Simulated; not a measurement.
# Al₂BP: start and end of a relaxation

The guess for Al₂BP was made by a generator: two kinds of sheet stacked in turn (P3m1, No. 156) (elements of the layers in order: AlP (buckled-honeycomb type), AlB (AlSi type)).

start.xyz

```xyz
4
Lattice="3.8446 0.0000 0.0000 -1.9223 3.3295 0.0000 0.0000 0.0000 8.1049" Properties=species:S:1:pos:R:3 pbc="T T T"
Al    0.0000    2.2197    0.0000
Al    1.9223    1.1098    4.3249
B     0.0000    2.2197    4.3249
P     1.9223    1.1098    0.5974
```

Level of theory: DFT PBE+D3(BJ), scalar-relativistic, plane waves, PAW. Cutoff 420 eV, Gaussian smearing, Γ-centred meshes. Cell and atoms relax first on a coarse mesh and then on a finer one. In between, the cell is made exact in the group found at 0.06 Å. In metals the finer mesh still leaves noise of several meV/atom or more. The steps can't lower the symmetry of their start. No spin polarisation.

end.xyz

```xyz
4
Lattice="3.4310 0.0000 0.0000 -1.7155 2.9713 0.0000 0.0000 0.0000 6.6747" Properties=species:S:1:pos:R:3 pbc="T T T"
Al    0.0000    1.9809    6.2071
Al    1.7155    0.9904    3.1604
B     0.0000    1.9809    4.1291
P     1.7155    0.9904    0.7936
```

The symmetry stays P3m1 (No. 156). The volume per atom shrinks by 34.4 %, from 25.9 to 17.0 Å³. The shortest distance goes from 2.22 Å (Al–B) to 2.08 Å (Al–B). The energy falls by about 0.51 eV/atom (the start's value is from the coarse mesh).

```yaml
Volume_per_atom: 17.01 Å³
Density: 2.34 g/cm³
Energy_over_the_elements: +0.30 eV/atom
Gap_on_the_18×18×8_mesh_of_the_4-atom_cell: 0 eV (a metal)
```

The zero of energy is the elements' standard structures at the same level; no fitted shifts are applied. The references include black phosphorus. A positive value: parting into the elements would lower its energy.

The last run used Gaussian smearing of 0.10 eV. Symmetry constrained the relaxation, so the result can be a saddle point. In all, the 4 runs took 2.8 min on 1 thread of Arm Neoverse V2, with other jobs on the host.
